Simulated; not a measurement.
A run. Input:

Input:
```yaml
crystal:
  lattice:
    - [0.0, 2.7554543055, 2.7554543055]
    - [2.7554543055, 0.0, 2.7554543055]
    - [2.7554543055, 2.7554543055, 0.0]
  atoms:
    - { symbol: Ca, position: [0.0, 0.0, 0.0] }
    - { symbol: F, position: [0.25, 0.25, 0.25] }
    - { symbol: F, position: [0.75, 0.75, 0.75] }
kpoints:
  mp_grid: { grid: [9, 9, 9] }
  band_path:
    path:
      - [[0.0, 0.0, 0.0], [0.5, 0.0, 0.5], [0.625, 0.25, 0.625]]  # Γ-X-U
      - [[0.375, 0.375, 0.75], [0.0, 0.0, 0.0], [0.5, 0.5, 0.5], [0.5, 0.25, 0.75], [0.5, 0.0, 0.5]]  # K-Γ-L-W-X
      - [VBM, CBM]
    npoints: 18
basis: { xc_grid: 2 }
hamiltonian:
  xc: pbe
  pseudopotentials: { kind: paw }
scf:
  n_extra_bands: 8
  convergence: { dr2_threshold: 0.0000000001 }
  occupations: { method: fixed }
checkpoint: { write: static.run }
output:
  forces: true
  stress: true
  eigenvalues: true
  cutoff_correction: 700 eV
  dos:
    e_range: [-15.0, 12.0]
    de: 0.05
    nscf_kmesh: { grid: [13, 13, 13] }
    projected: { site_lists: { cell: [Ca, F] } }
```

Output (shortened):

```
Pseudopotential: Ca, paw, valence charge 10
Pseudopotential: F, paw, valence charge 7
Functional definition: PBE
Crystal: 3 atoms, lattice volume = 41.842 Å³
Basis set: ecut = 420 eV, 869 PW (Γ), exchange–correlation on 54×54×54 points (8 copies of the dense FFT grid, shifted against one another)
Bands: 20, of which v1, the nominal top of the filled ones, is band 12 counted from 1 (11 counted from 0)
Symmetry: 48 space group operations
Space group: Fm-3m (ITA 225), of the structure as read, at distance tolerance 3.5e-5 Å
k-points: 35 of 729
SCF iter   1: F=—  HF=-3439.810837 eV  |F-HF|=—  |Δ(HF+E_count)|=         —  Δρ=1.02e-3  dr2=3.21e-4  ethr=1.77e-3  ⟨swp⟩=5.2  Hψ=3512  notcnv=0  defer=157
preconditioner: auto → none
SCF iter   2: F=—  HF=-3439.811336 eV  |F-HF|=—  |Δ(HF+E_count)|=   4.99e-4  Δρ=1.58e-3  dr2=7.82e-4  ethr=1.34e-6  ⟨swp⟩=2.0  Hψ=1466  notcnv=0  defer=206
SCF iter   3: F=—  HF=-3439.811165 eV  |F-HF|=—  |Δ(HF+E_count)|=   1.71e-4  Δρ=5.99e-4  dr2=1.32e-4  ethr=1.34e-6  ⟨swp⟩=2.0  Hψ=916  notcnv=0  defer=204
SCF iter   4: F=—  HF=-3439.811176 eV  |F-HF|=—  |Δ(HF+E_count)|=   1.10e-5  Δρ=2.08e-4  dr2=1.65e-5  ethr=5.50e-7  ⟨swp⟩=2.6  Hψ=971  notcnv=0  defer=199
SCF iter   5: F=—  HF=-3439.810861 eV  |F-HF|=—  |Δ(HF+E_count)|=   3.15e-4  Δρ=3.75e-5  dr2=6.83e-7  ethr=6.86e-8  ⟨swp⟩=2.0  Hψ=947  notcnv=0  defer=73
SCF iter   6: F=—  HF=-3439.810859 eV  |F-HF|=—  |Δ(HF+E_count)|=   2.11e-6  Δρ=3.21e-5  dr2=4.16e-7  ethr=2.85e-9  ⟨swp⟩=1.0  Hψ=632  notcnv=0  defer=68
SCF iter   7: F=—  HF=-3439.810859 eV  |F-HF|=—  |Δ(HF+E_count)|=   1.13e-7  Δρ=1.25e-5  dr2=6.42e-8  ethr=1.73e-9  ⟨swp⟩=2.1  Hψ=836  notcnv=0  defer=68
SCF iter   8: F=—  HF=-3439.810859 eV  |F-HF|=—  |Δ(HF+E_count)|=   1.49e-8  Δρ=7.26e-6  dr2=2.10e-8  ethr=2.67e-10  ⟨swp⟩=1.0  Hψ=632  notcnv=0  defer=68
SCF iter  10: F=-3439.810859 eV  HF=-3439.810859 eV  |F-HF|=9.09e-13  |Δ(HF+E_count)|=  4.72e-10  Δρ=2.37e-8  dr2=7.85e-14  ethr=1.00e-12  ⟨swp⟩=9.0  Hψ=4487  notcnv=0
SCF 1 converged in 10 iterations: F = -3439.810859 eV  dr2 = 7.85e-14
NSCF: frozen V_eff on 16 k-points
NSCF: frozen V_eff on 16 k-points
NSCF: frozen V_eff on 16 k-points
NSCF: frozen V_eff on 12 k-points
NSCF: frozen V_eff on 7 k-points
NSCF: frozen V_eff on 5 k-points
NSCF: frozen V_eff on 5 k-points
NSCF: frozen V_eff on 5 k-points
NSCF: frozen V_eff on 129 k-points
NSCF: frozen V_eff on 84 k-points
SCF converged after 10 iterations
Free energy (F): -3439.810859 eV
Harris-Foulkes:  -3439.810859 eV  (|F-HF|=9.09e-13)
Internal energy: -3439.810859 eV  (E = F + TS)
E sigma→0 (E₀):  -3439.810859 eV
Estimated correction to a cutoff of 700 eV: -0.010704 eV
Fermi energy:    3.055332 eV
--- Per-component energies (eV) ---
  E_band       = -192.969665
  E_kinetic    = 693.065874
  E_local      = -1810.391457  (includes V_loc(G=0)·N_el)
  E_nonlocal   = 210.007933
  E_hartree    = 644.673621
  E_xc         = -298.818782
  E_vxc        = -378.287596  (∫ρ·V_xc dr)
  E_paw        = -1259.457900  (= ΣΔE_a)
  E_vpaw       = -196.715755  (= ΣTr[D̂ρ^β])
  E_aug_tail   = 0.004084  (compensation charges beyond the density's cutoff)
  E_ewald      = -1618.894232
  E_smearing   =  0.000000  (= −TS)
  E_closure    = 0.000000  (closes the sum)
  Σ components = -3439.810859   (vs F -3439.810859, Δ=0.00e0)
  [band-id]    e_kinetic+e_local+e_nonlocal+2·e_hartree+e_vxc+e_vpaw+e_augmentation_tail = -192.969675   (vs E_band -192.969665, Δ=-9.83e-6)
--- Forces (eV/Å), atoms counted from 1 ---
  atom   1  Ca     0.00000000     0.00000000     0.00000000
  atom   2  F      0.00000000     0.00000000     0.00000000
  atom   3  F      0.00000000     0.00000000     0.00000000
  max |Σ_I F_I| component: 5.78e-18 eV/Å
--- Stress (GPa, compression-positive) ---
        0.003958       0.000000       0.000000
        0.000000       0.003958       0.000000
        0.000000       0.000000       0.003958
  P = ⅓ Tr σ = 0.0040 GPa (0.040 kbar)
--- Band table (eV; the first three rows and the last of 35) ---
  k-point 0: bands = ["-33.0910", "-16.7899", "-16.0620", "-14.0287", "-14.0287", "-14.0287", "1.0509", "1.0509", "1.0509", "2.8212", "2.8212", "2.8212", "10.2152", "12.1369", "12.1369", "14.0870", "14.0870", "14.0870", "19.8006", "19.8006"]
  k-point 1: bands = ["-33.0877", "-16.8207", "-16.0906", "-14.0330", "-14.0330", "-13.9763", "1.1044", "1.1044", "1.1465", "2.6810", "2.7669", "2.7669", "10.5307", "12.1607", "12.1607", "13.9714", "14.0578", "14.0578", "19.2193", "20.0558"]
  k-point 2: bands = ["-33.0793", "-16.8794", "-16.1850", "-14.0440", "-14.0440", "-13.8394", "1.2489", "1.2489", "1.3832", "2.3649", "2.6223", "2.6223", "11.2943", "12.2209", "12.2209", "13.7549", "13.9833", "13.9833", "18.0922", "20.7532"]
  k-point 34: bands = ["-33.0538", "-16.8402", "-16.6950", "-14.1176", "-13.7776", "-13.6559", "0.8936", "1.0558", "1.9418", "2.1641", "2.7966", "2.9411", "11.4459", "12.6726", "12.7949", "12.9462", "13.7782", "16.7410", "18.0738", "18.8072"]
```

Cost: about 10 core-seconds (a rough figure) on shared cores.

The cell was relaxed with PBE under the symmetry of its start.

Potentials: the later of the program's two PAW sets.

The program is a plane-wave DFT code.
